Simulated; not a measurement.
SiGe (wurtzite, P6_3mc) at seven volumes, r²SCAN in a plane-wave PAW code, shape and atoms relaxed at each. One row is withheld.

| V (Å³/atom) | P (GPa) | gap on the k-mesh (eV) |
|---|---|---|
| 19.377 | 9.81 | 0.50 |
| 20.016 | 6.00 | 0.56 |
| 20.655 | ? | ? |
| 21.294 | 0.00 | 0.66 |
| 21.932 | -2.34 | 0.70 |
| 22.571 | -4.32 | 0.61 |
| 23.210 | -5.99 | 0.52 |

Task: Fit the shown pressures and predict the withheld one.

Result: P = (3/2)B₀(x^(7/2) − x^(5/2))[1 + (3/4)(B′ − 4)(x − 1)] with x = (V₀/V)^(2/3). Least squares on the six rows gives V₀ = 21.294 Å³/atom, B₀ = 84.3 GPa, B′ = 4.46. At V = 20.655, x = 1.0205 and P = 2.75 GPa. The run itself gave 2.76 GPa.

Task: Do the same for the gap.

Result: A parabola in y = ln(V/V₀) gives E_g = 0.68 + (0.1)y + (-21)y² eV; at y = -0.0305 that is 0.65 eV. The run gave 0.61 eV, so one smooth curve does not hold; the edges may move to other bands or points.

The first step of the workflow began from a Materials Project structure, measured or hypothetical; the Crystallography Open Database copy checked does not list it. Whether it is the stable phase at ambient conditions was not checked. The cell was relaxed with r²SCAN under the symmetry of its start; of distortions, only those at the zone centre were tested. Scalar-relativistic: spin–orbit coupling is off unless named, which matters more the heavier the elements.

Potentials: the earlier of the program's two PAW sets. The files were generated under PBE; for other functionals the program regenerates the frozen cores, and for LDA and PBEsol the local potential too.
